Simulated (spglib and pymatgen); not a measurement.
```cif
data_MnPd
_chemical_formula_sum 'Mn1 Pd1'
_space_group_name_H-M_alt 'P 1'
_space_group_IT_number 1
_cell_length_a 3.00107
_cell_length_b 3.00107
_cell_length_c 3.34348
_cell_angle_alpha 90.000
_cell_angle_beta 90.000
_cell_angle_gamma 90.000
loop_
_space_group_symop_operation_xyz
  'x, y, z'
loop_
_atom_site_label
_atom_site_type_symbol
_atom_site_fract_x
_atom_site_fract_y
_atom_site_fract_z
_atom_site_occupancy
Mn1 Mn 0.00000 0.00000 0.00000 1
Pd1 Pd 0.50000 0.50000 0.50000 1
```

Task: What is the symmetry of this crystal? Give space group, standard cell and sites.

Result: Tetragonal, point group 4/mmm, Pearson symbol tP2; the primitive cell holds 2 atoms. Sites, in one of the equivalent choices of origin:

Space group P4/mmm (No. 123); a = 3.0011 Å, b = 3.0011 Å, c = 3.3435 Å, α = 90.00°, β = 90.00°, γ = 90.00°

```json
[
 {"atom": "Mn", "site": "1a", "symmetry": "4/mmm", "x": "0.0000", "y": "0.0000", "z": "0.0000"},
 {"atom": "Pd", "site": "1d", "symmetry": "4/mmm", "x": "0.5000", "y": "0.5000", "z": "0.5000"}
]
```

The structure is the DFT-relaxed one (GGA, GGA+U or r2SCAN) of Materials Project entry mp-238. Analysis: spglib and pymatgen, 0.01 Å.
